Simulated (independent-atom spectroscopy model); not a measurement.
Simulated without chemical shifts from Dirac-Slater cross sections, dipole angular factors and TPP-2M paths; analyser transmission is flat. The TPP-2M gap parameter is set to 0, which shortens the paths if the solid is an insulator. Listed are full shells bound by more than 14 eV, with kinetic energy above 150 eV and area above 1 % of the strongest (a doublet is listed only if both partners pass the cuts on binding and kinetic energy, and then whole if its stronger partner passes 1 %); Auger lines and the 2s levels of N, O and F are left out, and shallow levels are bands in real solids. Conditions: photon energy 1486.7 eV, 54.7° between source and analyser; density 12.449 g/cm³.

Q: Every element of the compound shows at least one peak. Which elements are present, and in what ratio?

| binding energy (eV) | relative intensity |
| --- | --- |
| 14.2 | 52.3 |
| 15.9 | 41.2 |
| 29.2 | 5.2 |
| 29.8 | 3.6 |
| 29.9 | 8.7 |
| 38.0 | 4.0 |
| 64.2 | 4.2 |
| 120.8 | 14.2 |
| 124.9 | 7.4 |
| 180.1 | 7.1 |
| 211.5 | 100.0 |
| 220.0 | 68.8 |
| 380.7 | 50.2 |
| 438.2 | 20.2 |
| 538.0 | 16.3 |
| 1217.0 | 47.1 |
| 1248.1 | 22.7 |

In this model the signal per atom, relative to the largest, is 1.00 for the peak at 211.5, 0.942 for the peak at 1217.0.

A: Hf₂Ge. Assignments: 14.2 Hf 4f7/2, 15.9 Hf 4f5/2, 29.2 Ge 3d5/2, 29.8 Ge 3d3/2, 29.9 Hf 5p3/2, 38.0 Hf 5p1/2, 64.2 Hf 5s, 120.8 Ge 3p3/2, 124.9 Ge 3p1/2, 180.1 Ge 3s, 211.5 Hf 4d5/2, 220.0 Hf 4d3/2, 380.7 Hf 4p3/2, 438.2 Hf 4p1/2, 538.0 Hf 4s, 1217.0 Ge 2p3/2, 1248.1 Ge 2p1/2. Intensity over signal per atom gives Hf 100.0/1.00 ≈ 100, Ge 47.1/0.942 ≈ 50, in the ratio 2 : 1.
